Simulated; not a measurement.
Input file for the program:

Input:
```yaml
crystal:
  lattice:
    - [4.0823352994, 0.0, 0.0]
    - [0.0, 4.0823352994, 0.0]
    - [0.0, 0.0, 3.5102974359]
  atoms:
    - { symbol: La, position: [0.5, 0.5, 0.5] }
    - { symbol: Ga, position: [0.0, 0.0, 0.0] }
    - { symbol: O, position: [0.5, 0.0, 0.0] }
    - { symbol: O, position: [0.0, 0.5, 0.0] }
    - { symbol: H, position: [0.0, 0.0, 0.5] }
kpoints:
  mp_grid: { grid: [7, 7, 9] }
  band_path:
    path:
      - [[0.0, 0.0, 0.0], [0.0, 0.5, 0.0], [0.5, 0.5, 0.0], [0.0, 0.0, 0.0], [0.0, 0.0, 0.5], [0.0, 0.5, 0.5], [0.5, 0.5, 0.5], [0.0, 0.0, 0.5]]  # Γ-X-M-Γ-Z-R-A-Z
      - [[0.0, 0.5, 0.0], [0.0, 0.5, 0.5]]  # X-R
      - [[0.5, 0.5, 0.0], [0.5, 0.5, 0.5]]  # M-A
    npoints: 8
basis: { ecutwfc: 600, xc_grid: 2 }
hamiltonian:
  xc: pbesol
  pseudopotentials: { paw: { folder: ./paw }, kind: paw_fr }
magnetization: { noncollinear: true, spin_orbit: true }
scf:
  n_extra_bands: 13
  convergence: { dr2_threshold: 0.0000000001 }
  occupations: { method: gaussian, width: 0.05 }
output: { eigenvalues: true }
```

Output (shortened):

```
Pseudopotentials: kind: paw_fr
Pseudopotential: La, paw, valence charge 11
Pseudopotential: Ga, paw, valence charge 13
Pseudopotential: O, paw, valence charge 6
Pseudopotential: H, paw, valence charge 1
Functional definition: PBEsol
non-collinear run that drives no moment, with spin-orbit …
Crystal: 5 atoms, lattice volume = 58.501 Å³
Basis set: ecut = 600 eV, 1971 PW (Γ), exchange–correlation on 72×72×60 points (8 copies of the dense FFT grid, shifted against one another)
Bands: 50, of which v1, the nominal top of the filled ones, is band 37 counted from 1 (36 counted from 0)
Symmetry: 16 space group operations + 16 with time reversal
k-points: 50 of 441
Projection manifold: j_resolved (fully-relativistic pseudo-atomic orbitals)
PAW frozen core: La, regenerated for the run's functional, and the local potential with it
PAW frozen core: Ga, regenerated for the run's functional, and the local potential with it
PAW frozen core: O, regenerated for the run's functional, and the local potential with it
Initial density: superposition of atomic densities (chi_scale 0.1, normalization cell, long waves kept (reshape's long-wave potential 0.00 eV rms))
Initial wavefunctions: pseudopotential atomic-orbital guess
Eigensolver: davidson
Functional: x = pbesol(κ = 0.804, μ = 0.12345679012345678), c = pbesol(β = 0.046)
SCF iter   1: F=—  HF=-11052.456963 eV  |F-HF|=—  |Δ(HF+E_count)|=         —  Δρ=1.31e-1  dr2=1.12e1  dr2_m=0.00e0 (ungated)  ethr=3.10e-3  |M|=0.00e0 ∫|m|=0.00e0 μB  |m|>n=0.0e0 m-floor=0.0e0 τ_xc=0.0e0  β_m=0.30  ⟨swp⟩=4.8  Hψ=5768  notcnv=0
all-band conjugate gradients solve this SCF's bands
preconditioner: auto → Kerker (q_TF=auto, 2.528 Å⁻¹)
spin=Noncollinear: Kerker preconditioning applied to the charge; magnetization (m_x, m_y, m_z) channels mix plain (no charge-response kernel on spin).
SCF iter   2: F=—  HF=-11050.992721 eV  |F-HF|=—  |Δ(HF+E_count)|=    1.46e0  Δρ=4.63e-2  dr2=8.87e-1  dr2_m=0.00e0 (ungated)  ethr=3.10e-3  |M|=0.00e0 ∫|m|=0.00e0 μB  |m|>n=0.0e0 m-floor=0.0e0 τ_xc=0.0e0  β_m=0.33  ⟨swp⟩=4.2  Hψ=2917  notcnv=0  defer=190
SCF iter   3: F=—  HF=-11050.915198 eV  |F-HF|=—  |Δ(HF+E_count)|=   7.75e-2  Δρ=2.95e-2  dr2=3.62e-1  dr2_m=0.00e0 (ungated)  ethr=2.40e-3  |M|=0.00e0 ∫|m|=0.00e0 μB  |m|>n=0.0e0 m-floor=0.0e0 τ_xc=0.0e0  β_m=0.60  ⟨swp⟩=2.3  Hψ=1603  notcnv=0  defer=212
SCF iter   4: F=—  HF=-11050.858819 eV  |F-HF|=—  |Δ(HF+E_count)|=   5.64e-2  Δρ=6.06e-3  dr2=1.68e-2  dr2_m=0.00e0 (ungated)  ethr=9.78e-4  |M|=0.00e0 ∫|m|=0.00e0 μB  |m|>n=0.0e0 m-floor=0.0e0 τ_xc=0.0e0  β_m=0.59  ⟨swp⟩=2.8  Hψ=1927  notcnv=0  defer=240
SCF iter   5: F=—  HF=-11050.855805 eV  |F-HF|=—  |Δ(HF+E_count)|=   3.01e-3  Δρ=3.25e-3  dr2=3.17e-3  dr2_m=0.00e0 (ungated)  ethr=4.54e-5  |M|=0.00e0 ∫|m|=0.00e0 μB  |m|>n=0.0e0 m-floor=0.0e0 τ_xc=0.0e0  β_m=0.79  ⟨swp⟩=2.2  Hψ=2112  notcnv=0  defer=262
SCF iter   6: F=—  HF=-11050.856682 eV  |F-HF|=—  |Δ(HF+E_count)|=   8.77e-4  Δρ=8.54e-4  dr2=3.42e-4  dr2_m=0.00e0 (ungated)  ethr=8.56e-6  |M|=0.00e0 ∫|m|=0.00e0 μB  |m|>n=0.0e0 m-floor=0.0e0 τ_xc=0.0e0  β_m=0.67  ⟨swp⟩=2.3  Hψ=2059  notcnv=0  defer=262
SCF iter   7: F=—  HF=-11050.856205 eV  |F-HF|=—  |Δ(HF+E_count)|=   4.77e-4  Δρ=3.92e-4  dr2=8.46e-5  dr2_m=0.00e0 (ungated)  ethr=9.24e-7  |M|=0.00e0 ∫|m|=0.00e0 μB  |m|>n=0.0e0 m-floor=0.0e0 τ_xc=0.0e0  β_m=0.84  ⟨swp⟩=2.0  Hψ=1936  notcnv=0  defer=262
SCF iter   8: F=—  HF=-11050.856206 eV  |F-HF|=—  |Δ(HF+E_count)|=   1.49e-6  Δρ=9.98e-5  dr2=6.56e-6  dr2_m=0.00e0 (ungated)  ethr=2.29e-7  |M|=0.00e0 ∫|m|=0.00e0 μB  |m|>n=0.0e0 m-floor=0.0e0 τ_xc=0.0e0  β_m=0.92  ⟨swp⟩=2.0  Hψ=1977  notcnv=0  defer=262
SCF iter  13: F=-11050.856218 eV  HF=-11050.856218 eV  |F-HF|=3.64e-12  |Δ(HF+E_count)|=  1.46e-11  Δρ=1.05e-7  dr2=7.20e-12  dr2_m=0.00e0 (ungated)  ethr=1.00e-12  |M|=0.00e0 ∫|m|=0.00e0 μB  |m|>n=0.0e0 m-floor=0.0e0 τ_xc=0.0e0  ⟨swp⟩=11.2  Hψ=4498  notcnv=0
SCF 1 converged in 13 iterations: F = -11050.856218 eV  dr2 = 7.20e-12
NSCF: frozen V_eff on 75 k-points
SCF converged after 13 iterations
Magnetization: |M| = 0.0000 μB,  M = (+0.0000, +0.0000, +0.0000) μB
Absolute magnetization: 0.0000 μB (∫|m|)
  site 0: m = (+0.0000, +0.0000, +0.0000) μB, |m| = 0.0000 μB  (R = 1.11 Å)
  site 1: m = (+0.0000, +0.0000, +0.0000) μB, |m| = 0.0000 μB  (R = 0.72 Å)
  site 2: m = (+0.0000, +0.0000, +0.0000) μB, |m| = 0.0000 μB  (R = 0.84 Å)
  site 3: m = (+0.0000, +0.0000, +0.0000) μB, |m| = 0.0000 μB  (R = 0.84 Å)
  site 4: m = (+0.0000, +0.0000, +0.0000) μB, |m| = 0.0000 μB  (R = 0.72 Å)
Free energy (F): -11050.856218 eV
Harris-Foulkes:  -11050.856218 eV  (|F-HF|=3.64e-12)
Internal energy: -11050.853969 eV  (E = F + TS)
E sigma→0 (E₀):  -11050.855093 eV
Entropy (-TS):   -0.002248 eV (-0.450 meV/atom)
Fermi energy:    13.949497 eV
--- Per-component energies (eV) ---
  E_band       = 14.333354
  E_kinetic    = 644.589528
  E_local      = -2202.741037  (includes V_loc(G=0)·N_el)
  E_nonlocal   = 110.806912
  E_hartree    = 1217.043820
  E_xc         = -354.440263
  E_vxc        = -393.496714  (∫ρ·V_xc dr)
  E_paw        = -7606.858299  (= ΣΔE_a)
  E_vpaw       = -578.913447  (= ΣTr[D̂ρ^β])
  E_aug_tail   = 0.000447  (compensation charges beyond the density's cutoff)
  E_ewald      = -2860.361407
  E_core_change = 1.106330  (= ΣΔE_core)
  E_smearing   = -0.002248  (= −TS)
  E_closure    = 0.000000  (closes the sum)
  Σ components = -11050.856218   (vs F -11050.856218, Δ=0.00e0)
  [band-id]    e_kinetic+e_local+e_nonlocal+2·e_hartree+e_vxc+e_vpaw+e_augmentation_tail = 14.333328   (vs E_band 14.333354, Δ=-2.63e-5)
--- Band table (eV; the first three rows and the last of 50) ---
  k-point 0: bands = ["-19.8886", "-19.8886", "-6.8342", "-6.8342", "-6.1257", "-6.1257", "-5.1593", "-5.1593", "-2.9454", "-2.9454", "-2.4598", "-2.4598", "-2.4143", "-2.4143", "-2.1840", "-2.1840", "-1.9691", "-1.9691", "-1.8568", "-1.8568", "-1.3183", "-1.3183", "5.8928", "5.8928", "6.3784", "6.3784", "6.5057", "6.5057", "8.6291", "8.6291", "9.0645", "9.0645", "9.3357", "9.3357", "9.4116", "9.4116", "13.1291", "13.1291", "14.7162", "14.7162", "14.8868", "14.8868", "15.0900", "15.0900", "15.1085", "15.1085", "15.2305", "15.2305", "15.3624", "15.3624"]
  k-point 1: bands = ["-19.8692", "-19.8692", "-6.9517", "-6.9517", "-6.1132", "-6.1132", "-5.1092", "-5.1092", "-2.9150", "-2.9150", "-2.4632", "-2.4632", "-2.3859", "-2.3859", "-2.1816", "-2.1816", "-1.9475", "-1.9475", "-1.8545", "-1.8545", "-1.3166", "-1.3166", "5.7856", "5.7856", "6.3300", "6.3300", "6.4472", "6.4472", "8.6423", "8.6423", "8.8341", "8.8341", "9.2299", "9.2299", "9.2962", "9.2962", "13.4297", "13.4297", "14.8606", "14.8606", "14.8957", "14.8957", "15.0833", "15.0833", "15.0887", "15.0887", "15.2239", "15.2239", "15.3560", "15.3560"]
  k-point 2: bands = ["-19.8196", "-19.8196", "-7.2328", "-7.2328", "-6.0811", "-6.0811", "-4.9954", "-4.9954", "-2.8382", "-2.8382", "-2.4581", "-2.4581", "-2.3299", "-2.3299", "-2.1741", "-2.1741", "-1.8752", "-1.8752", "-1.8467", "-1.8467", "-1.3120", "-1.3120", "5.4590", "5.4590", "6.1803", "6.1803", "6.2717", "6.2717", "8.3300", "8.3300", "8.8095", "8.8095", "9.0201", "9.0201", "9.0665", "9.0665", "13.7910", "13.7910", "14.5513", "14.5513", "14.7997", "14.7997", "14.9445", "14.9445", "15.0225", "15.0225", "15.1738", "15.1738", "15.2757", "15.2757"]
  k-point 49: bands = ["-19.6671", "-19.6671", "-6.3734", "-6.3734", "-6.1928", "-6.1928", "-5.4442", "-5.4442", "-3.4856", "-3.4856", "-3.1903", "-3.1903", "-2.3739", "-2.3739", "-2.3179", "-2.3179", "-1.9162", "-1.9162", "-1.8844", "-1.8844", "-1.8677", "-1.8677", "3.6333", "3.6333", "6.1039", "6.1039", "8.5579", "8.5579", "8.8753", "8.8753", "8.9907", "8.9907", "9.4705", "9.4705", "9.6950", "9.6950", "14.8260", "14.8260", "14.9613", "14.9613", "15.0532", "15.0532", "15.1551", "15.1551", "15.2174", "15.2174", "15.2531", "15.2531", "15.4289", "15.4289"]
  band table: 50 of 50 bands, residual norms ≤ 1.0e-3 eV
```

Cost: about 100 core-seconds (a rough figure) on shared cores.

Space group P4/mmm. The start of the workflow was typed in or built on a structure type; neither database checked (COD, Materials Project) lists it. Whether it is the stable phase at ambient conditions was not checked. The PBEsol relaxation kept the symmetry of its start; its stability against distortions is not shown here.

Potentials: the earlier of the program's two PAW sets. The files were generated under PBE; for other functionals the program regenerates the frozen cores, and for LDA and PBEsol the local potential too.

The program is a plane-wave DFT code.
